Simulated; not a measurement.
A plane-wave DFT run (scalar-relativistic PAW potentials unless the input names others): input and command.

```yaml
crystal:
  lattice:
    - [3.6942297066, 0.0, 0.0]
    - [-1.8471148533, 3.1992967733, 0.0]
    - [0.0, 0.0, 7.1096511555]
  atoms:
    - { symbol: Hf, position: [0.0, 0.0, 0.0] }
    - { symbol: Hf, position: [0.0, 0.0, 0.5] }
    - { symbol: Be, position: [0.3333333333, 0.6666666667, 0.25] }
    - { symbol: Be, position: [0.6666666667, 0.3333333333, 0.75] }
    - { symbol: Si, position: [0.3333333333, 0.6666666667, 0.75] }
    - { symbol: Si, position: [0.6666666667, 0.3333333333, 0.25] }
basis:
  ecutwfc: 500
kpoints:
  mp_grid: { grid: [12, 12, 6] }
hamiltonian:
  xc: r2scan
scf:
  occupations: { method: gaussian, width: 0.1 }
  max_iter: "yes please"
output:
  forces: true
  eigenvalues: true
  stress: true
```

```bash
dft run input.yaml --threads 1 --pin off --max-ram 2560MiB --backend cpu --events-out ev --progress --plain --runs-dir out
```

Task: What is wrong with this input?

Result: The program refuses it, because of a value of the wrong type (scf.max_iter: not typed → "yes please"). Without that key it is accepted.

Abridged log:
```
Error: YAML parse error: error: line 21 column 13: invalid u64
  --> <input>:21:13
   |
19 | scf:
20 |   occupations: { method: gaussian, width: 0.1 }
21 |   max_iter: "yes please"
   |             ^ invalid u64
22 | output:
23 |   forces: true
   |
```